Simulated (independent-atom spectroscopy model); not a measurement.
**X-ray reflectivity of Nb₂O₅ / Ga₂O₃ / ZrN / V / Si**

Model calculation of the specular X-ray reflectivity by Parratt recursion with Névot-Croce roughness and Henke factors; no beam divergence or background; θ is the grazing angle of incidence, not 2θ. Photon energy 17479.3 eV; layers from the top.

```
layer  density (g/cm³)  thickness (nm)  roughness of its top (nm)
Nb₂O₅             4.06            3.28                       0.26
Ga₂O₃             5.25            2.78                       0.76
  ZrN             6.67            11.3                       0.91
    V             5.34              16                       0.27
   Si             2.33       substrate                       0.28
```

(θ (°), log₁₀ R): (0.060, -0.01), (0.070, -0.01), (0.080, -0.01), (0.090, -0.01), (0.100, -0.01), (0.110, -0.02), (0.120, -0.02), (0.130, -0.03), (0.140, -0.04), (0.150, -0.09), (0.160, -0.44), (0.170, -0.83), (0.180, -0.86), (0.190, -1.51), (0.200, -2.65), (0.210, -1.62), (0.220, -1.63), (0.230, -2.15), (0.240, -3.56), (0.250, -2.31), (0.260, -2.10), (0.270, -2.31), (0.280, -3.15), (0.290, -3.18), (0.300, -2.44), (0.310, -2.27), (0.320, -2.40), (0.330, -2.86), (0.340, -3.89), (0.350, -3.11), (0.360, -2.74), (0.370, -2.75), (0.380, -3.10), (0.390, -4.34), (0.400, -3.62), (0.410, -2.99), (0.420, -2.83), (0.430, -2.93), (0.440, -3.31), (0.450, -4.28)

The reflectivity stays below one half from 0.16° on. Away from its ends the grid shows 5 minima deeper than 0.02 in log₁₀ R, and log₁₀ R is -4.3 at 0.45°.
